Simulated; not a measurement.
CaTiO3: computed property card

CaTiO3:
```yaml
crystal:
  lattice:
    - [2.72901, 1.57559, 4.53354]
    - [-2.72901, 1.57559, 4.53354]
    - [0.00000, -3.15119, 4.53354]
  atoms:
    - { symbol: Ca, position: [0.27878, 0.27878, 0.27878] }
    - { symbol: Ca, position: [0.77878, 0.77878, 0.77878] }
    - { symbol: Ti, position: [0.01782, 0.01782, 0.01782] }
    - { symbol: Ti, position: [0.51782, 0.51782, 0.51782] }
    - { symbol: O, position: [0.74845, 0.18024, 0.32499] }
    - { symbol: O, position: [0.32499, 0.74845, 0.18024] }
    - { symbol: O, position: [0.18024, 0.32499, 0.74845] }
    - { symbol: O, position: [0.82499, 0.68024, 0.24845] }
    - { symbol: O, position: [0.24845, 0.82499, 0.68024] }
    - { symbol: O, position: [0.68024, 0.24845, 0.82499] }
```

Space group R3c (No. 161); conventional cell a = b = 5.458 Å, c = 13.601 Å, α = β = 90.00°, γ = 120.00°.

Method: PBE in a plane-wave PAW code. Structure relaxed to zero pressure with the same functional. Other levels are named where they apply.

**Cell and energy**

| Property | Value |
|---|---|
| Volume per atom | 11.70 Å³ |
| Density | 3.86 g/cm³ |
| Formation energy from the elements (no fitted shifts) | -3.12 eV/atom |

**Electronic structure**

| Quantity | Value |
|---|---|
| Band gap | 2.99 eV (indirect) |
| Valence-band maximum | at F |
| Conduction-band minimum | off the standard path, at k = (-0.073, -0.073, 0.031) in fractions of the reciprocal vectors |
| Smallest direct gap on the standard path | 3.09 eV |
| Electron effective mass | 1.3, 2.0, 2.9 mₑ (principal values) |
| Hole effective mass | 2.2, 3.8, 5.2 mₑ (principal values) |

**Magnetism**

| Property | Value |
|---|---|
| Magnetic order | non-magnetic (starting moments vanished) |

**Mechanics**

| Item | Value |
|---|---|
| Bulk modulus (Birch–Murnaghan fit) | 115 GPa |
| Pressure derivative B′ | 7.5 |

The start of the workflow was typed in or built on a structure type; neither database checked (COD, Materials Project) lists it. COD files the formula under space group No. 11, 62, 65, 140, 221. Its standing as an ambient phase is unchecked. The PBE relaxation kept the symmetry of its start; whether a distortion lowers the energy is not shown. The workflow began spin-polarised and lost its moments. The references are the lowest solids computed at this level, not always the standard phases (solids in place of the gases).

Potentials: the later of the program's two PAW sets.
